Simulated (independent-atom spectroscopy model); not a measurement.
X-ray reflectivity of CuO / LiF / CeO₂ / Si

Simulated: specular X-ray reflectivity by Parratt recursion with Névot-Croce roughness and Henke factors; no beam divergence or background; θ is the grazing angle of incidence, not 2θ. Photon energy 10000 eV; layers from the top.

| layer | density (g/cm³) | thickness (nm) | roughness of its top (nm) |
| --- | --- | --- | --- |
| CuO | 5.48 | 49.6 | 0.81 |
| LiF | 2.54 | 38.9 | 0.72 |
| CeO₂ | 6.76 | 16.5 | 0.91 |
| Si | 2.33 | substrate | 0.63 |

```csv
θ (°),log₁₀ R
0.06,-0.02
0.07,-0.02
0.08,-0.03
0.09,-0.03
0.1,-0.03
0.11,-0.04
0.12,-0.04
0.13,-0.05
0.14,-0.05
0.15,-0.06
0.16,-0.06
0.17,-0.07
0.18,-0.08
0.19,-0.09
0.2,-0.10
0.21,-0.11
0.22,-0.13
0.23,-0.16
0.24,-0.19
0.25,-0.26
0.26,-0.39
0.27,-0.60
0.28,-0.64
0.29,-0.96
0.3,-1.03
0.31,-0.95
0.32,-1.34
0.33,-1.21
0.34,-1.64
0.35,-1.50
0.36,-1.35
0.37,-1.41
0.38,-2.11
0.39,-1.83
0.4,-1.54
0.41,-2.15
0.42,-1.76
0.43,-1.61
0.44,-2.61
0.45,-2.13
0.46,-1.76
0.47,-2.16
0.48,-2.34
0.49,-2.19
0.5,-2.65
0.51,-2.72
0.52,-2.48
0.53,-2.30
0.54,-2.17
0.55,-2.56
0.56,-3.65
0.57,-2.46
0.58,-2.60
0.59,-3.38
0.6,-2.37
0.61,-2.30
0.62,-3.09
0.63,-3.17
0.64,-2.62
0.65,-2.99
```

The reflectivity stays below one half from 0.26° on. Away from its ends the grid shows 11 minima deeper than 0.02 in log₁₀ R, and log₁₀ R is -3.0 at 0.65°. Above the critical angle this step would barely resolve the fastest fringes.
